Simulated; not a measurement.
**One run on VOs (P-6m2): exchange couplings and spin waves by the force theorem**

Level of theory: DFT, PBE, PAW with the program's default frozen-core files, scalar-relativistic.

Command: `dft run input.yaml --threads 2 --pin off --max-ram 5120MiB --backend cpu --events-out ev --progress --plain --runs-dir out`

```yaml
crystal:
  lattice:
    - [2.763412006, 0.0, 0.0]
    - [-1.381706003, 2.3931849983, 0.0]
    - [0.0, 0.0, 4.258021]
  atoms:
    - { symbol: V, position: [0.6666666667, 0.3333333333, 0.0], spin: 0.4 }
    - { symbol: Os, position: [0.0, 0.0, 0.5] }
magnetization:
  spin_polarized: true
kpoints:
  mp_grid: { grid: [15, 15, 6] }
  band_path:
    path:
      - [0.0, 0.0, 0.0]
      - [0.5, 0.0, 0.0]
      - [0.3333333333, 0.3333333333, 0.0]
      - [0.0, 0.0, 0.0]
      - [0.0, 0.0, 0.5]
      - [0.5, 0.0, 0.5]
      - [0.3333333333, 0.3333333333, 0.5]
      - [0.0, 0.0, 0.5]
      - [0.5, 0.0, 0.5]
    npoints: 8
scf:
  occupations: { method: fermi_dirac, width: 0.08 }
  lower_state_search: "off"
hamiltonian:
  xc: pbe
  pseudopotentials: { kind: paw }
output:
  eigenvalues: false
  eigenstates:
    nscf_kmesh: { grid: [15, 15, 6] }
    top_band: c22
    exchange_couplings: { magnetic: [{ species: V }] }
```

The program prints:

```
settings of this run that can trade accuracy for cost: output.eigenvalues: false. Do not mix this run's numbers with those of runs without the same settings; the input reference describes each key
Engine: dft
Pseudopotentials: kind: paw
Pseudopotential: V, paw, valence charge 13, recommended cutoff 420 eV (normal), V.paw
Pseudopotential: Os, paw, valence charge 16, recommended cutoff 420 eV (normal), Os.paw
Functional definition: PBE
  parameter kappa = 0.804
  parameter beta = 0.06672455060314922
  exchange = pbe_x(kappa = kappa, mu = beta*pi^2/3)
  correlation = pbe_c(beta = beta)
Crystal: 2 atoms, lattice volume = 28.160 Å³
Basis set: ecut = 420 eV, 561 PW (Γ)
Bands: 19, of which v1, the nominal top of the filled ones, is band 15 counted from 1 (14 counted from 0)
Symmetry: 12 space group operations
Space group: P-6m2 (ITA 187), of the structure as read, at distance tolerance 3.0e-5 Å
Magnetic group: BNS 187.209 (UNI 1439), of the structure as read, at distance tolerance 3.0e-5 Å
k-points: 108 of 1350 (time reversal used)
Non-local potential: V, projectors of the file, l = 0: 3, l = 1: 2, l = 2: 3, l = 3: 1
Non-local potential: Os, projectors of the file, l = 0: 3, l = 1: 2, l = 2: 2, l = 3: 1
PAW form: soft (Blöchl's): semilocal exchange-correlation on the pseudo side does not see the compensation charge
PAW one-centre angular grid: V, 590 points (default); XC on 64 Gauss nodes
PAW one-centre angular grid: Os, 590 points (default); XC on 64 Gauss nodes
Initial density: superposition of atomic densities (chi_scale 0.1, normalization cell)
Starting moments: Σ|m| = 0.4 μB on 1 of 2 sites
Initial wavefunctions: pseudopotential atomic-orbital guess
Functional: x = pbe(κ = 0.804, μ = 0.2195149727645171), c = pbe(β = 0.06672455060314922)
SCF iter   1: F=—  HF=-14297.422203 eV  |F-HF|=—  |Δ(HF+E_count)|=         —  Δρ=3.84e-2 (↑3.84e-2 ↓3.19e-2)  dr2=1.63e0  dr2_m=1.66e-2  M=0.343 μB ∫|m|=0.356 μB  β_m=0.30  ethr=3.10e-3  ⟨swp⟩=4.4  Hψ=15947  notcnv=0
preconditioner: auto → none  [metal: Δε(μ)=0.003 eV  Ē_g=5.143 eV  σ=0.080 eV  W_gap=0.01  n_scr=8 (ndim 8)  ℏωp=25.2 eV  f_vac=0.000  D(μ)=3.37/eV (n_scr^D=42)  sad-step TF]
SCF iter   2: F=—  HF=-14297.146549 eV  |F-HF|=—  |Δ(HF+E_count)|=   2.76e-1  Δρ=2.56e-2 (↑2.56e-2 ↓2.06e-2)  dr2=6.13e-1  dr2_m=7.95e-3  M=0.346 μB ∫|m|=0.362 μB  β_m=0.30  ethr=3.10e-3  ⟨swp⟩=2.0  Hψ=6584  notcnv=0
SCF iter   3: F=—  HF=-14297.033029 eV  |F-HF|=—  |Δ(HF+E_count)|=   1.14e-1  Δρ=2.30e-2 (↑1.85e-2 ↓2.30e-2)  dr2=9.48e-1  dr2_m=2.96e-3  M=0.340 μB ∫|m|=0.360 μB  β_m=0.30  ethr=2.11e-3  ⟨swp⟩=2.9  Hψ=7693  notcnv=0
SCF iter   4: F=—  HF=-14296.973507 eV  |F-HF|=—  |Δ(HF+E_count)|=   5.95e-2  Δρ=5.64e-3 (↑5.64e-3 ↓5.30e-3)  dr2=2.93e-2  dr2_m=1.62e-3  M=0.345 μB ∫|m|=0.369 μB  β_m=0.30  ethr=2.11e-3  ⟨swp⟩=2.0  Hψ=6159  notcnv=0
SCF iter   5: F=—  HF=-14296.973867 eV  |F-HF|=—  |Δ(HF+E_count)|=   3.60e-4  Δρ=2.90e-3 (↑1.81e-3 ↓2.90e-3)  dr2=2.52e-3  dr2_m=8.95e-4  M=0.345 μB ∫|m|=0.369 μB  β_m=0.30  ethr=1.01e-4  ⟨swp⟩=2.2  Hψ=5952  notcnv=0
SCF iter   6: F=—  HF=-14296.974563 eV  |F-HF|=—  |Δ(HF+E_count)|=   6.96e-4  Δρ=1.68e-3 (↑1.29e-3 ↓1.68e-3)  dr2=1.79e-4  dr2_m=4.99e-4  M=0.345 μB ∫|m|=0.370 μB  β_m=1.00  ethr=8.69e-6  ⟨swp⟩=1.1  Hψ=4120  notcnv=0
SCF iter   7: F=—  HF=-14296.975214 eV  |F-HF|=—  |Δ(HF+E_count)|=   6.50e-4  Δρ=4.69e-4 (↑4.69e-4 ↓4.06e-4)  dr2=7.28e-6  dr2_m=4.73e-5  M=0.355 μB ∫|m|=0.382 μB  β_m=1.00  ethr=6.16e-7  ⟨swp⟩=2.0  Hψ=6946  notcnv=0
SCF iter   8: F=—  HF=-14296.975284 eV  |F-HF|=—  |Δ(HF+E_count)|=   7.04e-5  Δρ=4.09e-4 (↑4.09e-4 ↓3.20e-4)  dr2=7.84e-6  dr2_m=3.29e-5  M=0.363 μB ∫|m|=0.391 μB  β_m=1.00  ethr=2.51e-8  ⟨swp⟩=2.1  Hψ=7240  notcnv=0
SCF iter   9: F=—  HF=-14296.975312 eV  |F-HF|=—  |Δ(HF+E_count)|=   2.78e-5  Δρ=2.93e-4 (↑2.93e-4 ↓2.48e-4)  dr2=2.05e-6  dr2_m=1.86e-5  M=0.369 μB ∫|m|=0.397 μB  β_m=1.00  ethr=2.51e-8  ⟨swp⟩=2.0  Hψ=7169  notcnv=0
SCF iter  10: F=—  HF=-14296.975329 eV  |F-HF|=—  |Δ(HF+E_count)|=   1.70e-5  Δρ=2.24e-4 (↑2.08e-4 ↓2.24e-4)  dr2=3.06e-7  dr2_m=1.20e-5  M=0.373 μB ∫|m|=0.402 μB  β_m=1.00  ethr=7.07e-9  ⟨swp⟩=2.0  Hψ=7187  notcnv=0
SCF iter  11: F=—  HF=-14296.975345 eV  |F-HF|=—  |Δ(HF+E_count)|=   1.57e-5  Δρ=1.92e-4 (↑1.81e-4 ↓1.92e-4)  dr2=5.47e-8  dr2_m=8.94e-6  M=0.378 μB ∫|m|=0.407 μB  β_m=0.30  ethr=3.45e-10  ⟨swp⟩=4.0  Hψ=13882  notcnv=0
Mixer restart at iter 11: flushing history
spin-set hold released at iteration 11 (site moments contracting): the magnetisation degrees of freedom join the quasi-Newton model from the next iteration; the mixer history was flushed
SCF iter  12: F=—  HF=-14296.975362 eV  |F-HF|=—  |Δ(HF+E_count)|=   1.74e-5  Δρ=2.24e-4 (↑2.24e-4 ↓2.10e-4)  dr2=2.59e-7  dr2_m=1.21e-5  M=0.379 μB ∫|m|=0.409 μB  β_m=0.46  ethr=1.89e-10  ⟨swp⟩=3.8  Hψ=11854  notcnv=0
SCF iter  13: F=—  HF=-14296.975410 eV  |F-HF|=—  |Δ(HF+E_count)|=   4.79e-5  Δρ=5.58e-4 (↑1.83e-4 ↓5.58e-4)  dr2=2.39e-4  dr2_m=1.86e-5  M=0.386 μB ∫|m|=0.416 μB  β_m=0.29  ethr=1.89e-10  ⟨swp⟩=3.1  Hψ=8875  notcnv=0  recentre
SCF iter  14: F=—  HF=-14296.975393 eV  |F-HF|=—  |Δ(HF+E_count)|=   1.76e-5  Δρ=2.83e-4 (↑2.83e-4 ↓2.49e-4)  dr2=1.23e-6  dr2_m=1.82e-5  M=0.385 μB ∫|m|=0.415 μB  β_m=0.09  ethr=1.89e-10  ⟨swp⟩=3.1  Hψ=8865  notcnv=0
SCF iter  15: F=—  HF=-14296.975416 eV  |F-HF|=—  |Δ(HF+E_count)|=   2.34e-5  Δρ=2.66e-4 (↑2.66e-4 ↓2.59e-4)  dr2=8.50e-8  dr2_m=1.78e-5  M=0.394 μB ∫|m|=0.424 μB  β_m=0.05  ethr=1.89e-10  ⟨swp⟩=1.0  Hψ=13544  notcnv=0
SCF iter  16: F=—  HF=-14296.975433 eV  |F-HF|=—  |Δ(HF+E_count)|=   1.70e-5  Δρ=2.73e-4 (↑2.73e-4 ↓2.34e-4)  dr2=1.16e-6  dr2_m=1.64e-5  M=0.400 μB ∫|m|=0.431 μB  β_m=0.25  ethr=1.89e-10  ⟨swp⟩=4.1  Hψ=13582  notcnv=0
SCF iter  17: F=—  HF=-14296.975503 eV  |F-HF|=—  |Δ(HF+E_count)|=   6.99e-5  Δρ=1.93e-4 (↑1.93e-4 ↓1.45e-4)  dr2=1.44e-6  dr2_m=7.11e-6  M=0.439 μB ∫|m|=0.473 μB  β_m=0.57  ethr=1.89e-10  ⟨swp⟩=3.6  Hψ=10877  notcnv=0
SCF iter  18: F=—  HF=-14296.975517 eV  |F-HF|=—  |Δ(HF+E_count)|=   1.46e-5  Δρ=1.29e-4 (↑1.25e-4 ↓1.29e-4)  dr2=1.22e-6  dr2_m=4.02e-6  M=0.448 μB ∫|m|=0.483 μB  β_m=0.57  ethr=1.89e-10  ⟨swp⟩=3.0  Hψ=8918  notcnv=0
SCF iter  19: F=—  HF=-14296.975532 eV  |F-HF|=—  |Δ(HF+E_count)|=   1.44e-5  Δρ=3.86e-5 (↑3.20e-5 ↓3.86e-5)  dr2=3.57e-8  dr2_m=3.09e-7  M=0.475 μB ∫|m|=0.514 μB  β_m=0.77  ethr=1.89e-10  ⟨swp⟩=1.9  Hψ=16580  notcnv=0
iter 20 did not close the SCF: its close was put off for a magnetic moment that had not settled (scf_convergence_deferred on its scf_iter line)
SCF iter  20: F=-14296.975533 eV  HF=-14296.975533 eV  |F-HF|=4.47e-8  |Δ(HF+E_count)|=   7.39e-7  Δρ=1.34e-5 (↑1.34e-5 ↓1.23e-5)  dr2=5.73e-9  dr2_m=4.04e-8  M=0.473 μB ∫|m|=0.512 μB  β_m=0.89  ethr=1.23e-10  ⟨swp⟩=4.0  Hψ=13554  notcnv=0
iter 21 did not close the SCF: its close was put off for a magnetic moment that had not settled (scf_convergence_deferred on its scf_iter line)
SCF iter  21: F=-14296.975533 eV  HF=-14296.975533 eV  |F-HF|=7.89e-8  |Δ(HF+E_count)|=   1.16e-7  Δρ=8.64e-6 (↑7.52e-6 ↓8.64e-6)  dr2=8.89e-8  dr2_m=3.65e-9  M=0.473 μB ∫|m|=0.512 μB  β_m=0.76  ethr=1.97e-11  ⟨swp⟩=1.0  Hψ=12470  notcnv=0
SCF iter  22: F=—  HF=-14296.975533 eV  |F-HF|=—  |Δ(HF+E_count)|=   3.61e-8  Δρ=1.35e-5 (↑1.35e-5 ↓1.25e-5)  dr2=3.91e-7  dr2_m=4.84e-10  M=0.472 μB ∫|m|=0.511 μB  β_m=0.46  ethr=1.97e-11  ⟨swp⟩=2.3  Hψ=7437  notcnv=0  recentre
iter 23 did not close the SCF: its close was put off for a magnetic moment that had not settled (scf_convergence_deferred on its scf_iter line)
SCF iter  23: F=-14296.975533 eV  HF=-14296.975533 eV  |F-HF|=0.00e0  |Δ(HF+E_count)|=   2.69e-8  Δρ=1.46e-6 (↑1.42e-6 ↓1.46e-6)  dr2=6.81e-10  dr2_m=4.25e-10  M=0.472 μB ∫|m|=0.511 μB  β_m=0.69  ethr=1.97e-11  ⟨swp⟩=1.0  Hψ=12208  notcnv=0
SCF iter  24: F=-14296.975533 eV  HF=-14296.975533 eV  |F-HF|=3.46e-11  |Δ(HF+E_count)|=   1.92e-9  Δρ=3.91e-7 (↑3.72e-7 ↓3.91e-7)  dr2=4.27e-12  dr2_m=3.65e-11  M=0.472 μB ∫|m|=0.511 μB  ethr=2.35e-12  ⟨swp⟩=1.0  Hψ=12295  notcnv=0
SCF 1 converged in 24 iterations: F = -14296.975533 eV  dr2 = 4.27e-12
  greatest PAW one-centre occupation: 1.000 electrons in one spin orbital (limit 2), on the Os atom at site 1 (counted from 0), in its partial waves of l = 0
NSCF: frozen V_eff on 65 k-points
NSCF: frozen V_eff on 108 k-points
Exchange couplings: 0 of 2 parts done
Exchange couplings: 1 of 2 parts done
Exchange couplings: 0 of 5 parts done
Exchange couplings: 1 of 5 parts done
Exchange couplings: 2 of 5 parts done
Exchange couplings: 3 of 5 parts done
Exchange couplings: 4 of 5 parts done
SCF converged after 24 iterations
Magnetization: 0.4718 μB (14.7359 up, 14.2641 down)
Absolute magnetization: 0.5119 μB (∫|ρ↑−ρ↓|, with the PAW one-centre terms)
Spin contamination: 0.0156 ħ² per cell (⟨S²⟩ above its minimum at these occupations)
Per-site moments (μB) at R_I (Å): [(0.39744395835947777, 1.0974490737266047), (-0.011971209257371222, 1.0974490737266047)]
Free energy (F): -14296.975533 eV
Harris-Foulkes:  -14296.975533 eV  (|F-HF|=3.46e-11)
Internal energy: -14296.908006 eV  (E = F + TS)
E sigma→0 (E₀):  -14296.941769 eV
Entropy (-TS):   -0.067527 eV (-33.764 meV/atom)
Fermi energy:    20.680840 eV
--- Per-component energies (eV) ---
  E_band       = -234.880503
  E_kinetic    = 898.110431
  E_local      = -1751.373072  (includes V_loc(G=0)·N_el)
  E_nonlocal   = -47.474858
  E_hartree    = 761.047359
  E_xc         = -397.064190
  E_vxc        = -449.301652  (∫ρ·V_xc dr)
  E_paw        = -10124.347984  (= ΣΔE_a)
  E_vpaw       = -406.936218  (= ΣTr[D̂ρ^β])
  E_aug_tail   = 0.000175  (compensation charges beyond the density's cutoff)
  E_ewald      = -3635.805867
  E_smearing   = -0.067527  (= −TS)
  E_closure    = 0.000000  (closes the sum)
  Σ components = -14296.975533   (vs F -14296.975533, Δ=0.00e0)
--- Band table (eV; the first three rows and the last of 216) ---
  k-point 0 ↑: bands = ["-65.1397", "-43.5382", "-24.5260", "-24.2985", "-24.2985", "-17.3320", "-17.1126", "-17.1126", "11.7184", "15.2425", "18.6292", "18.6292", "20.2643", "20.5499", "20.5499", "20.8393", "20.8393", "21.7219", "23.1685"]
  k-point 1 ↑: bands = ["-65.1397", "-43.5386", "-24.5186", "-24.2983", "-24.2983", "-17.3463", "-17.1130", "-17.1130", "11.9694", "15.3313", "18.5481", "18.5481", "19.9984", "20.2953", "20.2953", "20.9845", "21.2225", "21.2225", "23.1948"]
  k-point 2 ↑: bands = ["-65.1397", "-43.5394", "-24.5038", "-24.2980", "-24.2980", "-17.3750", "-17.1137", "-17.1137", "12.5708", "15.5316", "18.4280", "18.4280", "18.9270", "19.9614", "19.9614", "20.2187", "21.9246", "21.9246", "23.0874"]
  k-point 107 ↓: bands = ["-65.0902", "-43.0580", "-24.7867", "-24.7730", "-24.4243", "-17.0554", "-17.0412", "-16.9399", "16.8874", "17.1302", "17.5250", "17.6169", "17.9466", "20.0368", "21.1773", "21.5737", "23.0999", "23.4876", "27.9596"]
settings of this run that can trade accuracy for cost: output.eigenvalues: false. Do not mix this run's numbers with those of runs without the same settings; the input reference describes each key
```

exchange_couplings.tsv:

```
# site	partner	cell_1	cell_2	cell_3	displacement_x_ang	displacement_y_ang	displacement_z_ang	distance_ang	coupling_mev
# format = dft-exchange-couplings/3
# nscf_kmesh_grid = 15 15 6
# n_bands = 37
# mesh_fermi_ev = 20.681
# occupation_method = fermi_dirac
# smearing_width_ev = 0.08
# xc_rung = gga
# a1_ang = 2.7634 0 0
# a2_ang = -1.3817 2.3932 0
# a3_ang = 0 0 4.258
# atom = 0 V magnetic 0.66667 0.33333 0 0.46828 0.095623 0.0007391 -
# atom = 1 Os relaxed -3.7007e-17 0 0.5 0.004004 0.0015997 -1.1908e-05 -
# moments = constrained
# kernel_scale = 0.99907
# constrained_moments_mub = 0.39624
# turning_moments_mub = 0.47229
# rigid_open_turn_ev = 0.0039358
# field_residual = 0.0043983
# moved_by_upper_bands = 0.0024517
# mean_field_moved_by_upper_bands = 0.0021378
# mean_field_temperature_k = 76.076
# mean_field_q_frac = 0 0 0
# no_ordering_temperature = unstable_interpolation
# no_stiffness = coarse_mesh
# whole_within_ang = 12.774
0	0	-1	-1	0	-1.3817	-2.3932	0	2.7634	1.2192
0	0	-1	0	0	-2.7634	0	0	2.7634	1.2192
0	0	0	-1	0	1.3817	-2.3932	0	2.7634	1.2192
0	0	0	1	0	-1.3817	2.3932	0	2.7634	1.2192
0	0	1	0	0	2.7634	0	0	2.7634	1.2192
0	0	1	1	0	1.3817	2.3932	0	2.7634	1.2192
0	0	0	0	-1	0	0	-4.258	4.258	-0.4835
0	0	0	0	1	0	0	4.258	4.258	-0.4835
0	0	-2	-1	0	-4.1451	-2.3932	0	4.7864	0.042499
0	0	-1	-2	0	3.5527e-15	-4.7864	0	4.7864	0.042499
0	0	-1	1	0	-4.1451	2.3932	0	4.7864	0.042499
0	0	1	-1	0	4.1451	-2.3932	0	4.7864	0.042499
0	0	1	2	0	0	4.7864	0	4.7864	0.042499
0	0	2	1	0	4.1451	2.3932	0	4.7864	0.042499
0	0	-1	-1	-1	-1.3817	-2.3932	-4.258	5.0761	0.21909
0	0	-1	-1	1	-1.3817	-2.3932	4.258	5.0761	0.21909
0	0	-1	0	-1	-2.7634	0	-4.258	5.0761	0.21909
0	0	-1	0	1	-2.7634	0	4.258	5.0761	0.21909
0	0	0	-1	-1	1.3817	-2.3932	-4.258	5.0761	0.21909
[...]
```

magnon_bands.tsv:

```
# distance_inv_ang	q_1	q_2	q_3	is_on_mesh	least_cost_mev	mode	energy_mev	sense
# format = dft-magnon-bands/1
# nscf_kmesh_grid = 15 15 6
# whole_turn_by_bands_mev = 0.3636
# magnetic_atoms = 0
# least_rotation_mev = 0.010264
# least_rotation_q_frac = 0 0 0.16667
# least_rotation_pattern = 1 0
0	0	0	0	1	0	1	0	1
0.16409	0.0625	0	0	0	0.74784	1	6.3338	1
0.32818	0.125	0	0	0	2.4627	1	20.858	1
0.49227	0.1875	0	0	0	4.9585	1	41.996	1
0.65636	0.25	0	0	0	8.0773	1	68.411	1
0.82045	0.3125	0	0	0	10.812	1	91.576	1
0.98454	0.375	0	0	0	12.101	1	102.49	1
1.1486	0.4375	0	0	0	12.217	1	103.47	1
1.3127	0.5	0	0	0	12.088	1	102.38	1
1.4075	0.47917	0.041667	0	0	12.3	1	104.17	1
1.5022	0.45833	0.083333	0	0	12.845	1	108.79	1
1.5969	0.4375	0.125	0	0	13.556	1	114.81	1
1.6917	0.41667	0.16667	0	0	14.33	1	121.37	1
1.7864	0.39583	0.20833	0	0	15.092	1	127.82	1
1.8812	0.375	0.25	0	0	15.721	1	133.15	1
1.9759	0.35417	0.29167	0	0	16.127	1	136.58	1
2.0706	0.33333	0.33333	0	1	16.278	1	137.87	1
2.2601	0.29167	0.29167	0	0	15.469	1	131.02	1
2.4496	0.25	0.25	0	0	13.759	1	116.53	1
2.6391	0.20833	0.20833	0	0	11.999	1	101.63	1
2.8285	0.16667	0.16667	0	0	9.5754	1	81.099	1
3.018	0.125	0.125	0	0	6.343	1	53.722	1
3.2075	0.083333	0.083333	0	0	3.2447	1	27.481	1
3.397	0.041667	0.041667	0	0	0.97496	1	8.2574	1
3.5864	0	0	0	1	0	1	0	1
3.6787	0	0	0.0625	0	-0.068347	1	-0.57886	1
3.7709	0	0	0.125	0	-0.12123	1	-1.0268	1
3.8631	0	0	0.1875	0	0.15711	1	1.3307	1
3.9553	0	0	0.25	0	0.95686	1	8.1041	1
4.0476	0	0	0.3125	0	2.1653	1	18.339	1
4.1398	0	0	0.375	0	3.4303	1	29.053	1
4.232	0	0	0.4375	0	4.364	1	36.961	1
4.3242	0	0	0.5	1	4.7044	1	39.843	1
4.4883	0.0625	0	0.5	0	4.7536	1	40.26	1
4.6524	0.125	0	0.5	0	4.9965	1	42.317	1
4.8165	0.1875	0	0.5	0	5.8634	1	49.659	1
4.9806	0.25	0	0.5	0	7.0379	1	59.607	1
[...]
```

In the table E = −Σ J e_i·e_j over ordered pairs, so positive J favours parallel moments; the file's long notes are left out. Convergence in k wasn't tested.

Site moments (μB): V1 0.40, Os2 -0.01. Cell moment 0.47 μB.

The magnetic group in the log treats spin as a scalar label, without spin–orbit coupling.

The runs typed with the search for lower states off end where their start leads. Spin–orbit coupling is left out although heavy atoms are present. These are results for the start and cell typed. The real compound can order otherwise, in a larger cell, or not at all, since semilocal functionals without spin fluctuations often overstate magnetism; near a collapse of the moment, mesh and smearing move it by tens of per cent.

It took 2.8 min on 2 threads of Arm Neoverse V2, with other jobs on the host, peak memory 0.92 GiB.
